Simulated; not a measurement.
A run. Input:

Input:
```yaml
crystal:
  lattice:
    - [3.094122405, 0.0, 0.0]
    - [-1.5470612025, 2.6795886052, 0.0]
    - [0.0, 0.0, 13.4810201173]
  atoms:
    - { symbol: Ta, position: [0.3333333333, 0.6666666667, 0.5908204552] }
    - { symbol: Ta, position: [0.6666666667, 0.3333333333, 0.4091795448] }
    - { symbol: Ta, position: [0.6666666667, 0.3333333333, 0.0908204552] }
    - { symbol: Ta, position: [0.3333333333, 0.6666666667, 0.9091795448] }
    - { symbol: Ga, position: [0.3333333333, 0.6666666667, 0.25] }
    - { symbol: Ga, position: [0.6666666667, 0.3333333333, 0.75] }
    - { symbol: C, position: [0.0, 0.0, 0.0] }
    - { symbol: C, position: [0.0, 0.0, 0.5] }
kpoints:
  mp_grid: { grid: [32, 32, 7] }
hamiltonian:
  xc: pbesol
  pseudopotentials: { kind: paw }
scf:
  occupations: { method: fermi_dirac, width: 0.1 }
elastic: { mode: relaxed_ion, stencil: two_point, amplitude: 0.005, f_tol: 0.0005 }
```

Output (shortened):

```
Pseudopotential: Ta, paw, valence charge 13
Pseudopotential: Ga, paw, valence charge 13
Pseudopotential: C, paw, valence charge 4
Functional definition: PBEsol
Crystal: 8 atoms, lattice volume = 111.771 Å³
Basis set: ecut = 420 eV, 2193 PW (Γ), exchange–correlation on 48×48×192 points (8 copies of the dense FFT grid, shifted against one another)
Bands: 52, of which v1, the nominal top of the filled ones, is band 43 counted from 1 (42 counted from 0)
Symmetry: 24 space group operations
Space group: P63/mmc (ITA 194), of the structure as read, at distance tolerance 4.8e-5 Å
k-points: 408 of 7168
SCF 1 converged in 12 iterations: F = -47210.527083 eV  dr2 = 2.86e-15
relax step   1: F+E_penalty+E_count = -47210.52708310 eV  Δ(F+E_penalty+E_count) = +0.000e0 eV  max|allowed force component| = 8.597e-2 eV/Å  Δτ_max = 0.0000 Å  (12 SCF iters, accepted)
Crystal: 8 atoms, lattice volume = 111.771 Å³
SCF 2 converged in 13 iterations: F = -47210.527387 eV  dr2 = 1.45e-14
relax step   2: F+E_penalty+E_count = -47210.52738733 eV  Δ(F+E_penalty+E_count) = -3.042e-4 eV  max|allowed force component| = 5.807e-2 eV/Å  Δτ_max = 0.0054 Å  (13 SCF iters, accepted)
Crystal: 8 atoms, lattice volume = 111.771 Å³
SCF 3 converged in 11 iterations: F = -47210.527640 eV  dr2 = 1.21e-15
relax step   3: F+E_penalty+E_count = -47210.52763998 eV  Δ(F+E_penalty+E_count) = -2.527e-4 eV  max|allowed force component| = 1.512e-4 eV/Å  Δτ_max = 0.0022 Å  (11 SCF iters, accepted)
Crystal: 8 atoms, lattice volume = 111.771 Å³
SCF 4 converged in 9 iterations: F = -47210.527640 eV  dr2 = 9.63e-14
Crystal: 8 atoms, lattice volume = 111.212 Å³
Basis set: ecut = 420 eV, 2169 PW (Γ), exchange–correlation on 48×48×192 points (8 copies of the dense FFT grid, shifted against one another)
Symmetry: 8 space group operations
k-points: 1092 of 7168
SCF 5 converged in 12 iterations: F = -47210.523107 eV  dr2 = 2.34e-14
relax step   1: F+E_penalty+E_count = -47210.52310721 eV  Δ(F+E_penalty+E_count) = +0.000e0 eV  max|allowed force component| = 5.583e-2 eV/Å  Δτ_max = 0.0000 Å  (12 SCF iters, accepted)
Crystal: 8 atoms, lattice volume = 111.212 Å³
SCF 6 converged in 10 iterations: F = -47210.523433 eV  dr2 = 9.96e-14
relax step   2: F+E_penalty+E_count = -47210.52343329 eV  Δ(F+E_penalty+E_count) = -3.261e-4 eV  max|allowed force component| = 8.933e-3 eV/Å  Δτ_max = 0.0050 Å  (10 SCF iters, accepted)
Crystal: 8 atoms, lattice volume = 111.212 Å³
SCF 7 converged in 8 iterations: F = -47210.523444 eV  dr2 = 5.26e-14
relax step   3: F+E_penalty+E_count = -47210.52344387 eV  Δ(F+E_penalty+E_count) = -1.058e-5 eV  max|allowed force component| = 4.473e-3 eV/Å  Δτ_max = 0.0004 Å  (8 SCF iters, accepted)
Crystal: 8 atoms, lattice volume = 111.212 Å³
SCF 8 converged in 8 iterations: F = -47210.523447 eV  dr2 = 5.48e-14
relax step   4: F+E_penalty+E_count = -47210.52344745 eV  Δ(F+E_penalty+E_count) = -3.584e-6 eV  max|allowed force component| = 7.277e-5 eV/Å  Δτ_max = 0.0004 Å  (8 SCF iters, accepted)
Crystal: 8 atoms, lattice volume = 111.212 Å³
SCF 9 converged in 6 iterations: F = -47210.523447 eV  dr2 = 4.27e-14
Crystal: 8 atoms, lattice volume = 112.330 Å³
SCF 10 converged in 12 iterations: F = -47210.525335 eV  dr2 = 2.29e-14
relax step   1: F+E_penalty+E_count = -47210.52533487 eV  Δ(F+E_penalty+E_count) = +0.000e0 eV  max|allowed force component| = 5.445e-2 eV/Å  Δτ_max = 0.0000 Å  (12 SCF iters, accepted)
Crystal: 8 atoms, lattice volume = 112.330 Å³
SCF 11 converged in 10 iterations: F = -47210.525660 eV  dr2 = 9.71e-14
relax step   2: F+E_penalty+E_count = -47210.52565993 eV  Δ(F+E_penalty+E_count) = -3.251e-4 eV  max|allowed force component| = 1.830e-3 eV/Å  Δτ_max = 0.0047 Å  (10 SCF iters, accepted)
Crystal: 8 atoms, lattice volume = 112.330 Å³
SCF 12 converged in 8 iterations: F = -47210.525661 eV  dr2 = 3.99e-14
relax step   3: F+E_penalty+E_count = -47210.52566050 eV  Δ(F+E_penalty+E_count) = -5.712e-7 eV  max|allowed force component| = 6.900e-5 eV/Å  Δτ_max = 0.0003 Å  (8 SCF iters, accepted)
Crystal: 8 atoms, lattice volume = 112.330 Å³
SCF 13 converged in 6 iterations: F = -47210.525661 eV  dr2 = 4.80e-14
Crystal: 8 atoms, lattice volume = 111.212 Å³
SCF 14 converged in 12 iterations: F = -47210.523431 eV  dr2 = 3.83e-14
relax step   1: F+E_penalty+E_count = -47210.52343098 eV  Δ(F+E_penalty+E_count) = +0.000e0 eV  max|allowed force component| = 6.806e-2 eV/Å  Δτ_max = 0.0000 Å  (12 SCF iters, accepted)
Crystal: 8 atoms, lattice volume = 111.212 Å³
SCF 15 converged in 11 iterations: F = -47210.523772 eV  dr2 = 1.67e-15
relax step   2: F+E_penalty+E_count = -47210.52377157 eV  Δ(F+E_penalty+E_count) = -3.406e-4 eV  max|allowed force component| = 1.253e-3 eV/Å  Δτ_max = 0.0026 Å  (11 SCF iters, accepted)
Crystal: 8 atoms, lattice volume = 111.212 Å³
SCF 16 converged in 8 iterations: F = -47210.523772 eV  dr2 = 9.81e-14
relax step   3: F+E_penalty+E_count = -47210.52377169 eV  Δ(F+E_penalty+E_count) = -1.158e-7 eV  max|allowed force component| = 2.300e-6 eV/Å  Δτ_max = 0.0000 Å  (8 SCF iters, accepted)
Crystal: 8 atoms, lattice volume = 111.212 Å³
SCF 17 converged in 5 iterations: F = -47210.523772 eV  dr2 = 6.35e-14
Crystal: 8 atoms, lattice volume = 112.330 Å³
Basis set: ecut = 420 eV, 2205 PW (Γ), exchange–correlation on 48×48×192 points (8 copies of the dense FFT grid, shifted against one another)
SCF 18 converged in 12 iterations: F = -47210.525485 eV  dr2 = 2.95e-14
relax step   1: F+E_penalty+E_count = -47210.52548548 eV  Δ(F+E_penalty+E_count) = +0.000e0 eV  max|allowed force component| = 6.711e-2 eV/Å  Δτ_max = 0.0000 Å  (12 SCF iters, accepted)
Crystal: 8 atoms, lattice volume = 112.330 Å³
SCF 19 converged in 11 iterations: F = -47210.525830 eV  dr2 = 1.56e-15
relax step   2: F+E_penalty+E_count = -47210.52583023 eV  Δ(F+E_penalty+E_count) = -3.447e-4 eV  max|allowed force component| = 2.513e-3 eV/Å  Δτ_max = 0.0025 Å  (11 SCF iters, accepted)
Crystal: 8 atoms, lattice volume = 112.330 Å³
SCF 20 converged in 9 iterations: F = -47210.525831 eV  dr2 = 5.70e-15
relax step   3: F+E_penalty+E_count = -47210.52583071 eV  Δ(F+E_penalty+E_count) = -4.830e-7 eV  max|allowed force component| = 5.074e-6 eV/Å  Δτ_max = 0.0001 Å  (9 SCF iters, accepted)
Crystal: 8 atoms, lattice volume = 112.330 Å³
SCF 21 converged in 7 iterations: F = -47210.525831 eV  dr2 = 8.58e-14
Crystal: 8 atoms, lattice volume = 111.770 Å³
Symmetry: 4 space group operations
k-points: 1857 of 7168
SCF 22 converged in 11 iterations: F = -47210.526010 eV  dr2 = 3.78e-14
relax step   1: F+E_penalty+E_count = -47210.52601033 eV  Δ(F+E_penalty+E_count) = +0.000e0 eV  max|allowed force component| = 4.073e-2 eV/Å  Δτ_max = 0.0000 Å  (11 SCF iters, accepted)
Crystal: 8 atoms, lattice volume = 111.770 Å³
SCF 23 converged in 9 iterations: F = -47210.526209 eV  dr2 = 7.29e-15
relax step   2: F+E_penalty+E_count = -47210.52620862 eV  Δ(F+E_penalty+E_count) = -1.983e-4 eV  max|allowed force component| = 2.033e-2 eV/Å  Δτ_max = 0.0016 Å  (9 SCF iters, accepted)
Crystal: 8 atoms, lattice volume = 111.770 Å³
SCF 24 converged in 9 iterations: F = -47210.526274 eV  dr2 = 2.31e-14
relax step   3: F+E_penalty+E_count = -47210.52627412 eV  Δ(F+E_penalty+E_count) = -6.550e-5 eV  max|allowed force component| = 1.212e-4 eV/Å  Δτ_max = 0.0016 Å  (9 SCF iters, accepted)
Crystal: 8 atoms, lattice volume = 111.770 Å³
SCF 25 converged in 9 iterations: F = -47210.526274 eV  dr2 = 6.19e-15
Crystal: 8 atoms, lattice volume = 111.770 Å³
SCF 26 converged in 11 iterations: F = -47210.526010 eV  dr2 = 3.81e-14
relax step   1: F+E_penalty+E_count = -47210.52601033 eV  Δ(F+E_penalty+E_count) = +0.000e0 eV  max|allowed force component| = 4.073e-2 eV/Å  Δτ_max = 0.0000 Å  (11 SCF iters, accepted)
Crystal: 8 atoms, lattice volume = 111.770 Å³
SCF 27 converged in 9 iterations: F = -47210.526274 eV  dr2 = 8.12e-14
relax step   2: F+E_penalty+E_count = -47210.52627357 eV  Δ(F+E_penalty+E_count) = -2.632e-4 eV  max|allowed force component| = 2.275e-3 eV/Å  Δτ_max = 0.0033 Å  (9 SCF iters, accepted)
Crystal: 8 atoms, lattice volume = 111.770 Å³
SCF 28 converged in 8 iterations: F = -47210.526274 eV  dr2 = 7.28e-14
relax step   3: F+E_penalty+E_count = -47210.52627409 eV  Δ(F+E_penalty+E_count) = -5.201e-7 eV  max|allowed force component| = 2.548e-4 eV/Å  Δτ_max = 0.0001 Å  (8 SCF iters, accepted)
Crystal: 8 atoms, lattice volume = 111.770 Å³
SCF 29 converged in 5 iterations: F = -47210.526274 eV  dr2 = 9.35e-14
SCF converged after 9 iterations
Stability not checked: this state was not tested for a lower state beside it, because too few of the mixer's solves of this state at the end of the SCF gave a …
Free energy (F): -47210.527640 eV
Harris-Foulkes:  -47210.527640 eV  (|F-HF|=2.91e-11)
Internal energy: -47210.429263 eV  (E = F + TS)
E sigma→0 (E₀):  -47210.478452 eV
Entropy (-TS):   -0.098377 eV (-12.297 meV/atom)
Fermi energy:    17.353774 eV
--- Per-component energies (eV) ---
  E_band       = -351.422308
  E_kinetic    = 1884.242926
  E_local      = -5640.940298  (includes V_loc(G=0)·N_el)
  E_nonlocal   = 971.323129
  E_hartree    = 2392.534917
  E_xc         = -1107.360742
  E_vxc        = -1059.059062  (∫ρ·V_xc dr)
  E_paw        = -37176.984599  (= ΣΔE_a)
  E_vpaw       = -1292.059089  (= ΣTr[D̂ρ^β])
  E_aug_tail   = 0.000256  (compensation charges beyond the density's cutoff)
  E_ewald      = -8535.867594
  E_core_change = 2.622743  (= ΣΔE_core)
  E_smearing   = -0.098377  (= −TS)
  E_closure    = 0.000000  (closes the sum)
  Σ components = -47210.527640   (vs F -47210.527640, Δ=0.00e0)
--- Forces (eV/Å), atoms counted from 1 ---
  atom   1  Ta     0.00000000     0.00000000    -0.00015108
  atom   2  Ta     0.00000000     0.00000000     0.00015108
  atom   3  Ta     0.00000000     0.00000000    -0.00015108
  atom   4  Ta     0.00000000     0.00000000     0.00015108
  atom   5  Ga     0.00000000     0.00000000     0.00000000
  atom   6  Ga     0.00000000     0.00000000     0.00000000
  atom   7  C      0.00000000     0.00000000     0.00000000
  atom   8  C      0.00000000     0.00000000     0.00000000
  max |Σ_I F_I| component: 9.25e-17 eV/Å
--- Stress (GPa, compression-positive) ---
        0.306943       0.000000       0.000000
        0.000000       0.306943       0.000000
        0.000000       0.000000       0.285527
  P = ⅓ Tr σ = 0.2998 GPa (2.998 kbar)
--- Band table (eV; the first three rows and the last of 408) ---
  k-point 0: bands = ["-50.7996", "-50.7995", "-50.7585", "-50.7584", "-17.7503", "-17.7420", "-17.2144", "-17.2051", "-17.0940", "-17.0940", "-17.0938", "-17.0938", "-17.0337", "-17.0337", "-17.0335", "-17.0335", "2.6236", "2.6236", "2.6238", "2.6238", …
  k-point 1: bands = ["-50.7996", "-50.7995", "-50.7585", "-50.7584", "-17.7499", "-17.7424", "-17.2140", "-17.2056", "-17.0940", "-17.0940", "-17.0938", "-17.0938", "-17.0337", "-17.0337", "-17.0335", "-17.0335", "2.6236", "2.6236", "2.6238", "2.6238", …
  k-point 2: bands = ["-50.7996", "-50.7995", "-50.7585", "-50.7584", "-17.7487", "-17.7436", "-17.2127", "-17.2069", "-17.0940", "-17.0940", "-17.0938", "-17.0938", "-17.0337", "-17.0337", "-17.0336", "-17.0336", "2.6237", "2.6237", "2.6238", "2.6238", …
  k-point 407: bands = ["-50.7359", "-50.7359", "-50.7343", "-50.7343", "-17.6263", "-17.6262", "-17.5906", "-17.5901", "-17.5756", "-17.5752", "-17.4177", "-17.4176", "-17.2553", "-17.2544", "-17.2446", "-17.2438", "2.6484", "2.6491", "2.6626", "2.6626", …
--- Elastic constants: 3 strain directions × 2 members + reference (group order 24) ---
  dense FFT box of the reference and of every strained cell: 24×24×96
  strains applied: 11, 33, 23; error gains …
  reference relaxed by the batch: 3 steps …
  largest displacement 3.2e-3 Å; the constants are those of the deck's cell at these positions:
  atoms:
    - { symbol: Ta, position: [0.33333333333333337, 0.6666666666666667, 0.5905808230444609] }
    - { symbol: Ta, position: [0.6666666666666667, 0.33333333333333337, 0.40941917695553914] }
    - { symbol: Ta, position: [0.6666666666666667, 0.33333333333333337, 0.09058082304446088] }
    - { symbol: Ta, position: [0.33333333333333337, 0.6666666666666667, 0.9094191769555391] }
    - { symbol: Ga, position: [0.33333333333333337, 0.6666666666666667, 0.25] }
    - { symbol: Ga, position: [0.6666666666666667, 0.33333333333333337, 0.75] }
    - { symbol: C, position: [0.0, 0.0, 0.0] }
    - { symbol: C, position: [0.0, 0.0, 0.5] }
  C = ∂σ_k/∂η_j (tension-positive GPa; Voigt order 11 22 33 23 13 12):
       353.585    116.111    158.574      0.000      0.000      0.000
       116.111    353.585    158.574      0.000      0.000      0.000
       158.528    158.528    325.208      0.000      0.000      0.000
         0.000      0.000      0.000    156.332      0.000      0.000
         0.000      0.000      0.000      0.000    156.332      0.000
         0.000      0.000      0.000      0.000      0.000    118.737
  reference stress σ⁰ (GPa):     -0.307     -0.307     -0.286      0.000      0.000      0.000
  moduli (Voigt/Reuss/Hill, GPa): K = 210.98/210.89/210.93   G = 126.22/119.07/122.65   E = 308.21   ν = 0.256
  mechanically stable: yes (min eigenvalue of sym C = 118.74 GPa)
  strain η (Voigt 11):  stress-route row diagonal C_11 = 353.58 GPa, energy-path curvature d²(F+E_count+ΔE)/dδ²/Ω₀ = 353.53 GPa
         δ    σ_11 (GPa)             F (eV)   n_scf  n_hpsi   n_pw
    -5.000e-3      -2.1040      -47210.5234475       6  731684   2194   relax 4 steps, max|allowed force component| 7.28e-5 eV/Å
     5.000e-3       1.4319      -47210.5256605       6  722306   2222   relax 3 steps, max|allowed force component| 6.90e-5 eV/Å
  strain η (Voigt 33):  stress-route row diagonal C_33 = 325.21 GPa, energy-path curvature d²(F+E_count+ΔE)/dδ²/Ω₀ = 325.15 GPa
         δ    σ_33 (GPa)             F (eV)   n_scf  n_hpsi   n_pw
    -5.000e-3      -1.9332      -47210.5237717       5  262285   2196   relax 3 steps, max|allowed force component| 2.30e-6 eV/Å
     5.000e-3       1.3188      -47210.5258307       7  316613   2221   relax 3 steps, max|allowed force component| 5.07e-6 eV/Å
  strain η (Voigt 23):  stress-route row diagonal C_44 = 156.33 GPa, energy-path curvature d²(F+E_count+ΔE)/dδ²/Ω₀ = 156.46 GPa
         δ    σ_23 (GPa)             F (eV)   n_scf  n_hpsi   n_pw
    -5.000e-3      -0.7816      -47210.5262741       9  1868198   2208   relax 3 steps, max|allowed force component| 1.21e-4 eV/Å
     5.000e-3       0.7817      -47210.5262741       5  1185946   2208   relax 3 steps, max|allowed force component| 2.55e-4 eV/Å
```

Cost: around 2.8 core-hours (rough) on shared cores.

Space group P6_3/mmc. The workflow started from a Materials Project entry (that database holds measured and hypothetical structures alike); the Crystallography Open Database copy checked does not list it. Its standing as an ambient phase is unchecked. The cell was relaxed with PBEsol under the symmetry of its start; its stability against distortions is not shown here. No spin polarisation was allowed. As this level gives no gap, shear constants depend on the k-mesh and smearing (Fermi–Dirac, 0.1 eV here). On the denser mesh and wider smearing of the elastic run this cell carries a stress of 0.3 GPa. Scalar-relativistic: spin–orbit coupling is off unless named, which matters more the heavier the elements.

Potentials: the later of the program's two PAW sets.

The program is a plane-wave DFT code.
